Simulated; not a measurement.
Perturbing Bi2S3

Base: a structure deposited in the COD whose atoms were relaxed with PBE, the cell held.

```yaml
crystal:
  lattice:
    - [11.34500, 0.00000, 0.00000]
    - [0.00000, 3.99400, 0.00000]
    - [0.00000, 0.00000, 11.19300]
  atoms:
    - { symbol: Bi, position: [0.48665, 0.25000, 0.32507] }
    - { symbol: Bi, position: [0.01335, 0.75000, 0.82507] }
    - { symbol: Bi, position: [0.98665, 0.25000, 0.17493] }
    - { symbol: Bi, position: [0.51335, 0.75000, 0.67493] }
    - { symbol: Bi, position: [0.33875, 0.75000, 0.03200] }
    - { symbol: Bi, position: [0.16125, 0.25000, 0.53200] }
    - { symbol: Bi, position: [0.83875, 0.75000, 0.46800] }
    - { symbol: Bi, position: [0.66125, 0.25000, 0.96800] }
    - { symbol: S, position: [0.28446, 0.25000, 0.19216] }
    - { symbol: S, position: [0.21554, 0.75000, 0.69216] }
    - { symbol: S, position: [0.78446, 0.25000, 0.30784] }
    - { symbol: S, position: [0.71554, 0.75000, 0.80784] }
    - { symbol: S, position: [0.54977, 0.75000, 0.12916] }
    - { symbol: S, position: [0.95023, 0.25000, 0.62916] }
    - { symbol: S, position: [0.04977, 0.75000, 0.37084] }
    - { symbol: S, position: [0.45023, 0.25000, 0.87084] }
    - { symbol: S, position: [0.37796, 0.75000, 0.44378] }
    - { symbol: S, position: [0.12204, 0.25000, 0.94378] }
    - { symbol: S, position: [0.87796, 0.75000, 0.05622] }
    - { symbol: S, position: [0.62204, 0.25000, 0.55622] }
```

Sites (sets of like atoms) are named by element and the number of their first atom in this list.

Computed with an electronic-structure code: DFT, PBE, plane waves and PAW, scalar-relativistic, 420 eV cutoff, Γ-centred 3×7×3 k-points, Fermi–Dirac smearing 0.02 eV.

Q: Variant: z stretched by 2 %, ions relaxed. What happens to the gradients (10²¹ V/m²)?

A: 

```json
{"site": "Bi1", "atoms": "1, 2, 3, 4", "V_zz base": "7.66", "η base": "0.99", "V_zz variant": "10.46", "η variant": "0.94"}
{"site": "Bi5", "atoms": "5, 6, 7, 8", "V_zz base": "-19.52", "η base": "0.08", "V_zz variant": "-22.2", "η variant": "0.05"}
{"site": "S9", "atoms": "9, 10, 11, 12", "V_zz base": "-2.67", "η base": "0.34", "V_zz variant": "-3.07", "η variant": "0.79"}
{"site": "S13", "atoms": "13, 14, 15, 16", "V_zz base": "4.24", "η base": "0.94", "V_zz variant": "4.64", "η variant": "0.95"}
{"site": "S17", "atoms": "17, 18, 19, 20", "V_zz base": "-8.90", "η base": "0.16", "V_zz variant": "-10.09", "η variant": "0.18"}
```

The largest change of V_zz is on Bi1, from 7.66 to 10.46. In per cent, |V_zz| changes by +14 to +36 on Bi, +9 to +15 on S (all sites that start above 0.5). Where |V_zz| stays above 0.1, η moves most on S9, from 0.34 to 0.79.

Spin–orbit coupling is left out, which by the program's warning shifts gradients at and beside heavy atoms such as Bi by some per cent, and by up to a factor of two.

Timing: of two timed runs behind this (inputs of 20 atoms), the shorter took 4.3 min of wall time and the longer 4.9 min, on 2 threads of Intel Xeon at 2.5 GHz (Skylake/Cascade Lake). Launch command: `dft run input.yaml --threads 2 --pin off --max-ram 5120MiB --backend cpu --events-out ev --progress --plain --runs-dir out`. The hosts were shared, and the program was a development build.
